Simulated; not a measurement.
Ga2PN:
Space group P3m1 (No. 156); a = b = 3.515 Å, c = 5.834 Å, α = β = 90.00°, γ = 120.00°

```tsv
atom	site	symmetry	x	y	z
Ga	1a	3m.	0.0000	0.0000	0.4677
Ga	1c	3m.	0.6667	0.3333	0.0379
P	1a	3m.	0.0000	0.0000	0.8709
N	1c	3m.	0.6667	0.3333	0.3734
```

Relaxed at zero pressure with r²SCAN (plane waves, PAW).

Question: The volume is raised by 3 % and shape and atoms relax at that volume. What pressure results, and how do the axes share the change?

Answer: -3.2 GPa; a 1.1 %, b 1.1 %, c 0.8 %; the energy rises by 5 meV/atom.

Question: Give the new structure.

Answer: 
Space group P3m1 (No. 156); a = 3.553 Å, b = 3.553 Å, c = 5.882 Å, α = 90.00°, β = 90.00°, γ = 120.00°

```json
[
 {"atom": "Ga", "site": "1a", "symmetry": "3m.", "x": "0.0000", "y": "0.0000", "z": "0.4679"},
 {"atom": "Ga", "site": "1c", "symmetry": "3m.", "x": "0.6667", "y": "0.3333", "z": "0.0374"},
 {"atom": "P", "site": "1a", "symmetry": "3m.", "x": "0.0000", "y": "0.0000", "z": "0.8722"},
 {"atom": "N", "site": "1c", "symmetry": "3m.", "x": "0.6667", "y": "0.3333", "z": "0.3724"}
]
```

The phase is kept; no other phase was compared at this pressure.

The start of the workflow was typed in or built on a structure type; neither database checked (COD, Materials Project) lists it. Whether it is the stable phase at ambient conditions was not checked. Symmetry was held in the r²SCAN relaxation; its stability against distortions is not shown here.

Potentials: the earlier of the program's two PAW sets. The files were generated under PBE; for other functionals the program regenerates the frozen cores, and for LDA and PBEsol the local potential too.
